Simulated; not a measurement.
Input file for the unnamed code:

Unnamed-code input:
```yaml
crystal:
  lattice:
    - [0.0, 2.5971560628, 2.5971560628]
    - [2.5971560628, 0.0, 2.5971560628]
    - [2.5971560628, 2.5971560628, 0.0]
  atoms:
    - { symbol: Sr, position: [0.0, 0.0, 0.0] }
    - { symbol: O, position: [0.5, 0.5, 0.5] }
kpoints:
  mp_grid: { grid: [9, 9, 9] }
basis: { xc_grid: 2 }
hamiltonian:
  xc: pbe
  pseudopotentials: { kind: paw }
scf:
  occupations: { method: gaussian, width: 0.01 }
relax:
  f_tol: 0.01
  max_steps: 60
  cell: { stress_tol: 0.015 }
output: { eigenvalues: true }
```

Output (shortened):

```
Relaxation: its limit of steps is 60 (relax.max_steps)
Pseudopotentials: kind: paw
Pseudopotential: Sr, paw, valence charge 10
Pseudopotential: O, paw, valence charge 6
Functional definition: PBE
Crystal: 2 atoms, lattice volume = 35.037 Å³
Basis set: ecut = 420 eV, 701 PW (Γ), exchange–correlation on 50×50×50 points (8 copies of the dense FFT grid, shifted against one another)
Bands: 12, of which v1, the nominal top of the filled ones, is band 8 counted from 1 (7 counted from 0)
Symmetry: 48 space group operations
Space group: Fm-3m (ITA 225), of the structure as read, at distance tolerance 3.3e-5 Å
k-points: 35 of 729
Initial wavefunctions: pseudopotential atomic-orbital guess
Eigensolver: davidson
Functional: x = pbe(κ = 0.804, μ = 0.2195149727645171), c = pbe(β = 0.06672455060314922)
all-band conjugate gradients solve this SCF's bands
SCF 1 converged in 6 iterations: F = -4114.628727 eV  dr2 = 4.88e-8
relax step   1: F+E_penalty+E_count = -4114.62872730 eV  Δ(F+E_penalty+E_count) = +0.000e0 eV  max|allowed force component| = 0.0 eV/Å  Δτ_max = 0.0000 Å  P = +0.033 GPa  Ω = 35.037 Å³  (6 SCF iters, dr2 threshold 1.00e-7 eV, accepted)
density extrapolation: transplant  |δρ|_rms = 4.096e-2 e/Å³  SAD shift = 5.068e-4 e/Å³
Crystal: 2 atoms, lattice volume = 35.064 Å³
Initial density: handed on by an earlier stage of this run
Initial wavefunctions: those handed on with the density
SCF 2 converged in 6 iterations: F = -4114.628667 eV  dr2 = 3.21e-14
relax step   2: F+E_penalty+E_count = -4114.62866701 eV  Δ(F+E_penalty+E_count) = +6.030e-5 eV  max|allowed force component| = 0.0 eV/Å  Δτ_max = 0.0000 Å  P = -0.035 GPa  Ω = 35.064 Å³  energy of the carried Pulay correction = -6.029e-5 eV  (6 SCF iters, dr2 …
density extrapolation: transplant  |δρ|_rms = 4.095e-2 e/Å³  SAD shift = 2.575e-4 e/Å³
Crystal: 2 atoms, lattice volume = 35.050 Å³
SCF 3 converged in 6 iterations: F = -4114.628699 eV  dr2 = 1.36e-14
relax step   3: F+E_penalty+E_count = -4114.62869913 eV  Δ(F+E_penalty+E_count) = +2.818e-5 eV  max|allowed force component| = 0.0 eV/Å  Δτ_max = 0.0000 Å  P = +0.000 GPa  Ω = 35.050 Å³  energy of the carried Pulay correction = -2.965e-5 eV  (6 SCF iters, accepted)
Crystal: 2 atoms, lattice volume = 35.050 Å³
Initial wavefunctions: pseudopotential atomic-orbital guess (no wavefunctions were taken with the density)
SCF 4 converged in 9 iterations: F = -4114.628784 eV  dr2 = 1.07e-18
relax step   4: F+E_penalty+E_count = -4114.62878449 eV  Δ(F+E_penalty+E_count) = -8.536e-5 eV  max|allowed force component| = 0.0 eV/Å  Δτ_max = 0.0000 Å  P = +0.002 GPa  Ω = 35.050 Å³  stress off target by 2.03e-3 GPa  SCF on the basis re-selected at this …
SCF converged after 9 iterations
Stability not checked: this state was not tested for a lower state beside it, because too few of the mixer's solves of this state at the end of the SCF gave a …
Free energy (F): -4114.628784 eV
Harris-Foulkes:  -4114.628784 eV  (|F-HF|=0.00e0)
Internal energy: -4114.628784 eV  (E = F + TS)
E sigma→0 (E₀):  -4114.628784 eV
Fermi energy:    9.296200 eV
--- Per-component energies (eV) ---
  E_band       = -63.934167
  E_kinetic    = 422.135212
  E_local      = -878.540747  (includes V_loc(G=0)·N_el)
  E_nonlocal   = 250.054613
  E_hartree    = 238.526910
  E_xc         = -249.122448
  E_vxc        = -258.823380  (∫ρ·V_xc dr)
  E_paw        = -2852.271881  (= ΣΔE_a)
  E_vpaw       = -75.816053  (= ΣTr[D̂ρ^β])
  E_aug_tail   = 0.002367  (compensation charges beyond the density's cutoff)
  E_ewald      = -1045.412811
  E_smearing   =  0.000000  (= −TS)
  E_closure    = 0.000000  (closes the sum)
  Σ components = -4114.628784   (vs F -4114.628784, Δ=0.00e0)
--- Forces (eV/Å), atoms counted from 1 ---
  atom   1  Sr     0.00000000     0.00000000     0.00000000
  atom   2  O      0.00000000     0.00000000     0.00000000
  max |Σ_I F_I| component: 0.0 eV/Å
--- Stress (GPa, compression-positive) ---
        0.002026       0.000000       0.000000
        0.000000       0.002026       0.000000
        0.000000       0.000000       0.002026
  P = ⅓ Tr σ = 0.0020 GPa (0.020 kbar)
  The stress holds the Pulay correction. Without it, at fixed plane waves, as pw.x and ABINIT print it: P = -0.3499 GPa
  The stress includes an estimate of the error left by incomplete SCF convergence (largest component  0.0000 GPa; it does not cover the PAW one-centre terms).
--- Band table (eV; the first three rows and the last of 35) ---
  k-point 0: bands = ["-24.8129", "-7.4198", "-6.4823", "-6.4823", "-6.4823", "7.6052", "7.6052", "7.6052", "11.3951", "13.7945", "13.7945", "13.7945"]
  k-point 1: bands = ["-24.7990", "-7.7203", "-6.4913", "-6.4913", "-6.2172", "7.2465", "7.4598", "7.4598", "11.9495", "13.6596", "14.0261", "14.0261"]
  k-point 2: bands = ["-24.7635", "-8.2116", "-6.5141", "-6.5141", "-5.8161", "6.5462", "7.1226", "7.1226", "13.1900", "13.5714", "14.6710", "14.6710"]
  k-point 34: bands = ["-24.6581", "-8.1431", "-7.0378", "-7.0334", "-5.9054", "6.5237", "7.0634", "7.1842", "13.1337", "14.1036", "16.0886", "18.2534"]
  band table: 12 of 12 bands, residual norms ≤ 1.0e-3 eV
--- Relaxed structure (3 steps of the walk, 2 accepted, 1 SCFs on fresh bases) ---
  F+E_penalty+E_count = -4114.62878449 eV   max|allowed force component| = 0.0 eV/Å   (the final SCF, on the basis selected at the relaxed cell)
to start a new deck from the relaxed geometry:
  cell:  # Å, volume = 35.0502 Å³
    - [0.0, 2.5974870363839164, 2.5974870363839164]
    - [2.5974870363839164, 0.0, 2.5974870363839164]
    - [2.5974870363839164, 2.5974870363839164, 0.0]
  atoms:
    - { symbol: Sr, position: [2.739908034820872e-47, -2.388637773946401e-47, -3.231686400045131e-47] }
    - { symbol: O, position: [0.5, 0.5, 0.5] }
```

Cost: very roughly 3 core-seconds on shared cores.

The PBE relaxation kept the symmetry of its start. Scalar-relativistic: spin–orbit coupling is off unless named, which matters more the heavier the elements.

Potentials: the later of the program's two PAW sets.

The unnamed code is a plane-wave DFT program.
